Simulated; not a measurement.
KNbO3:
```
CELL_PARAMETERS angstrom
      2.86843     1.65609     2.35474
     -2.86843     1.65609     2.35474
      0.00000    -3.31218     2.35474
ATOMIC_POSITIONS crystal
  K  0.98756 0.98756 0.98756
  Nb 0.50090 0.50090 0.50090
  O  0.96460 0.47021 0.47021
  O  0.47021 0.96460 0.47021
  O  0.47021 0.47021 0.96460
```

Relaxed with PBE. Special points in fractions of this cell's reciprocal vectors: Γ (0.000, 0.000, 0.000); T (0.500, 0.500, 0.500); H2 (0.504, 0.496, 0.500); H0 (0.500, -0.496, 0.496); L (0.500, 0.000, 0.000); S0 (0.498, -0.498, 0.000); S2 (0.502, 0.000, 0.498); F (0.500, 0.000, 0.500).

### Question
List the band energies nearest the valence-band maximum at these points for the unnamed program at the PBE level (PAW).

### Answer
In eV from the valence-band maximum; about four levels below and three above (degenerate sets whole), none deeper than 8.9 eV; points with the same levels are listed once.

| k | below | above |
|---|---|---|
| Γ | -1.29 -1.01 -1.01 -0.95 | 2.50 2.50 2.74 |
| T | -3.51 -0.03 -0.03 0.00 | 5.04 5.37 5.37 |
| L | -1.79 -1.42 -1.35 -0.97 | 2.65 4.27 4.48 |
| S0 | -1.37 -1.28 -1.27 -0.05 | 4.39 4.39 5.21 |

Space group R3m. This is a known low-temperature phase of the composition, computed here at zero pressure and temperature. The PBE relaxation kept the symmetry of its start; of distortions, only those at the zone centre were tested. No spin polarisation was allowed. Scalar-relativistic: spin–orbit coupling is off unless named, which matters more the heavier the elements.

Potentials: the later of the program's two PAW sets.
